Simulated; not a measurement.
Input file for the program:

Input:
```yaml
crystal:
  lattice:
    - [-1.4791452746, 1.4791452746, 1.4791452746]
    - [1.4791452746, -1.4791452746, 1.4791452746]
    - [1.4791452746, 1.4791452746, -1.4791452746]
  atoms:
    - { symbol: V, position: [0.0, 0.0, 0.0] }
kpoints:
  mp_grid: { grid: [19, 19, 19] }
  band_path:
    path:
      - [[0.0, 0.0, 0.0], [0.5, -0.5, 0.5], [0.0, 0.0, 0.5], [0.0, 0.0, 0.0], [0.25, 0.25, 0.25], [0.5, -0.5, 0.5]]  # Γ-H-N-Γ-P-H
      - [[0.25, 0.25, 0.25], [0.0, 0.0, 0.5]]  # P-N
    npoints: 18
basis: { xc_grid: 2 }
hamiltonian:
  xc: pbesol
  pseudopotentials: { paw: { folder: ./paw }, kind: paw }
scf:
  n_extra_bands: 8
  convergence: { dr2_threshold: 0.0000000001 }
  occupations: { method: gaussian, width: 0.1 }
checkpoint: { write: metal.run }
output:
  forces: true
  stress: true
  eigenvalues: true
  cutoff_correction: 700 eV
  dos:
    e_range: [-15.0, 12.0]
    de: 0.05
    nscf_kmesh: { grid: [29, 29, 29] }
    projected: { site_lists: { cell: [V] } }
```

Output (shortened):

```
Pseudopotential: V, paw, valence charge 13
Functional definition: PBEsol
Crystal: 1 atoms, lattice volume = 12.945 Å³
Basis set: ecut = 420 eV, 249 PW (Γ), exchange–correlation on 36×36×36 points (8 copies of the dense FFT grid, shifted against one another)
Bands: 15, of which v1, the nominal top of the filled ones, is band 7 counted from 1 (6 counted from 0)
Symmetry: 48 space group operations
Space group: Im-3m (ITA 229), of the structure as read, at distance tolerance 2.3e-5 Å
k-points: 220 of 6859
SCF iter   1: F=—  HF=-2885.589604 eV  |F-HF|=—  |Δ(HF+E_count)|=         —  Δρ=8.97e-2  dr2=9.55e-1  ethr=3.10e-3  ⟨swp⟩=4.7  Hψ=14595  notcnv=0
preconditioner: auto → none
SCF iter   2: F=—  HF=-2885.340786 eV  |F-HF|=—  |Δ(HF+E_count)|=   2.49e-1  Δρ=4.79e-2  dr2=1.83e-1  ethr=3.10e-3  ⟨swp⟩=2.7  Hψ=7752  notcnv=0  defer=541
SCF iter   3: F=—  HF=-2885.291229 eV  |F-HF|=—  |Δ(HF+E_count)|=   4.96e-2  Δρ=1.20e-2  dr2=4.66e-3  ethr=1.41e-3  ⟨swp⟩=2.7  Hψ=5243  notcnv=0  defer=542
SCF iter   4: F=—  HF=-2885.298448 eV  |F-HF|=—  |Δ(HF+E_count)|=   7.22e-3  Δρ=2.22e-3  dr2=5.34e-4  ethr=3.58e-5  ⟨swp⟩=2.1  Hψ=5041  notcnv=0  defer=536
SCF iter   5: F=—  HF=-2885.298299 eV  |F-HF|=—  |Δ(HF+E_count)|=   1.49e-4  Δρ=9.15e-5  dr2=6.35e-7  ethr=4.11e-6  ⟨swp⟩=2.4  Hψ=3806  notcnv=0  defer=536
SCF iter   6: F=—  HF=-2885.298296 eV  |F-HF|=—  |Δ(HF+E_count)|=   2.81e-6  Δρ=4.41e-6  dr2=7.58e-10  ethr=4.88e-9  ⟨swp⟩=2.1  Hψ=4518  notcnv=0  defer=536
SCF iter   7: F=-2885.298296 eV  HF=-2885.298296 eV  |F-HF|=4.46e-11  |Δ(HF+E_count)|=  1.49e-10  Δρ=7.77e-7  dr2=3.50e-11  ethr=1.00e-12  ⟨swp⟩=7.0  Hψ=11433  notcnv=0
SCF 1 converged in 7 iterations: F = -2885.298296 eV  dr2 = 3.50e-11
NSCF: frozen V_eff on 110 k-points
NSCF: frozen V_eff on 680 k-points
SCF converged after 7 iterations
Free energy (F): -2885.298296 eV
Harris-Foulkes:  -2885.298296 eV  (|F-HF|=4.46e-11)
Internal energy: -2885.290330 eV  (E = F + TS)
E sigma→0 (E₀):  -2885.294313 eV
Entropy (-TS):   -0.007966 eV (-7.966 meV/atom)
Estimated correction to a cutoff of 700 eV: -0.003134 eV
Fermi energy:    17.194599 eV
--- Per-component energies (eV) ---
  E_band       = -134.213614
  E_kinetic    = 296.530082
  E_local      = -953.011496  (includes V_loc(G=0)·N_el)
  E_nonlocal   = 83.393375
  E_hartree    = 398.216080
  E_xc         = -114.719508
  E_vxc        = -145.772928  (∫ρ·V_xc dr)
  E_paw        = -1099.002058  (= ΣΔE_a)
  E_vpaw       = -211.785768  (= ΣTr[D̂ρ^β])
  E_aug_tail   = 0.001160  (compensation charges beyond the density's cutoff)
  E_ewald      = -1496.847645
  E_core_change = 0.149679  (= ΣΔE_core)
  E_smearing   = -0.007966  (= −TS)
  E_closure    = 0.000000  (closes the sum)
  Σ components = -2885.298296   (vs F -2885.298296, Δ=0.00e0)
  [band-id]    e_kinetic+e_local+e_nonlocal+2·e_hartree+e_vxc+e_vpaw+e_augmentation_tail = -134.213415   (vs E_band -134.213614, Δ=1.99e-4)
--- Forces (eV/Å), atoms counted from 1 ---
  atom   1  V      0.00000000     0.00000000     0.00000000
  max |Σ_I F_I| component: 0.0 eV/Å
--- Stress (GPa, compression-positive) ---
        0.000998       0.000000       0.000000
        0.000000       0.000998       0.000000
        0.000000       0.000000       0.000998
  P = ⅓ Tr σ = 0.0010 GPa (0.010 kbar)
--- Band table (eV; the first three rows and the last of 220) ---
  k-point 0: bands = ["-46.2087", "-19.5386", "-19.5386", "-19.5386", "10.5069", "17.6186", "17.6186", "17.6186", "19.7318", "19.7318", "38.0511", "38.0511", "38.0511", "45.1347", "45.1347"]
  k-point 1: bands = ["-46.2024", "-19.5681", "-19.5475", "-19.5388", "10.6235", "17.5674", "17.6084", "17.7039", "19.6713", "19.7352", "37.8592", "38.0385", "38.1542", "44.7706", "45.3781"]
  k-point 2: bands = ["-46.1842", "-19.6529", "-19.5732", "-19.5395", "10.9641", "17.4220", "17.5628", "17.9551", "19.5277", "19.7471", "37.2820", "37.9234", "38.4451", "44.1568", "45.8593"]
  k-point 219: bands = ["-45.8143", "-20.2424", "-20.2367", "-20.2367", "14.0276", "14.0317", "21.0565", "21.0565", "21.1252", "27.5036", "27.9086", "27.9086", "34.6569", "34.7977", "40.0769"]
```

Cost: about 10 core-seconds (a rough figure) on shared cores.

The cell was relaxed with PBEsol under the symmetry of its start. No spin polarisation was allowed.

Potentials: the earlier of the program's two PAW sets. The files were generated under PBE; for other functionals the program regenerates the frozen cores, and for LDA and PBEsol the local potential too.

The program is a plane-wave DFT code.
